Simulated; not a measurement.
Given:

AlNi:
```cif
data_AlNi
_chemical_formula_sum 'Ni1 Al1'
_space_group_name_H-M_alt 'P 1'
_space_group_IT_number 1
_cell_length_a 2.86216
_cell_length_b 2.86216
_cell_length_c 2.86216
_cell_angle_alpha 90.000
_cell_angle_beta 90.000
_cell_angle_gamma 90.000
loop_
_space_group_symop_operation_xyz
  'x, y, z'
loop_
_atom_site_label
_atom_site_type_symbol
_atom_site_fract_x
_atom_site_fract_y
_atom_site_fract_z
_atom_site_occupancy
Ni1 Ni 0.00000 0.00000 0.00000 1
Al1 Al 0.50000 0.50000 0.50000 1
```

This is the PBEsol-relaxed structure.

Task: All from plane-wave PAW PBEsol, unless another level is named. Estimate the formation energy from the elements (no fitted shifts).

Result: -65 kJ/mol of atoms.

Task: And the density of states at the Fermi level?

Result: 0.41 states/eV per atom (mean over ±0.08 eV).

Space group Pm-3m (CsCl type). The PBEsol relaxation kept the symmetry of its start; of distortions, only those at the zone centre were tested. The workflow began spin-polarised and lost its moments. The references are the lowest solids computed at this level, not always the standard phases.

Potentials: the earlier of the program's two PAW sets. The files were generated under PBE; for other functionals the program regenerates the frozen cores, and for LDA and PBEsol the local potential too.
